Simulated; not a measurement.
AgPt:
```yaml
crystal:
  lattice:
    - [2.74691, 0.00000, 0.00000]
    - [0.00000, 2.74691, 0.00000]
    - [0.00000, 0.00000, 4.16935]
  atoms:
    - { symbol: Ag, position: [0.00000, 0.00000, 0.00000] }
    - { symbol: Pt, position: [0.50000, 0.50000, 0.50000] }
```

Relaxed with PBEsol. Special points in fractions of this cell's reciprocal vectors: Γ (0.000, 0.000, 0.000); X (0.000, 0.500, 0.000); M (0.500, 0.500, 0.000); Z (0.000, 0.000, 0.500); R (0.000, 0.500, 0.500); A (0.500, 0.500, 0.500).

List the band energies nearest the Fermi level at these points for PBEsol with spin–orbit coupling (plane waves, PAW).

In eV from the Fermi level; about four levels below and three above (degenerate sets whole), none deeper than 8.9 eV; points with the same levels are listed once.

```tsv
k	below	above
Γ	-0.51 -0.51 -0.34 -0.34	0.46 0.46 1.14 1.14
X	-1.83 -1.83 -0.68 -0.68	0.35 0.35 2.67 2.67
M	-0.82 -0.82 -0.07 -0.07	1.39 1.39 2.05 2.05
Z	-1.23 -1.23 -1.03 -1.03	0.15 0.15 14.72 14.72
R	-0.49 -0.49 -0.44 -0.44	0.09 0.09 0.15 0.15
A	-2.00 -2.00 -1.25 -1.25	1.33 1.33 6.06 6.06
```

Space group P4/mmm (L1₀ or tetragonal B2). The start of the workflow was typed in or built on a structure type; neither database checked (COD, Materials Project) lists it. Whether it is the stable phase at ambient conditions was not checked. The PBEsol relaxation kept the symmetry of its start; whether a distortion lowers the energy is not shown. The run is not spin-polarised.

Potentials: the earlier of the program's two PAW sets. The files were generated under PBE; for other functionals the program regenerates the frozen cores, and for LDA and PBEsol the local potential too.
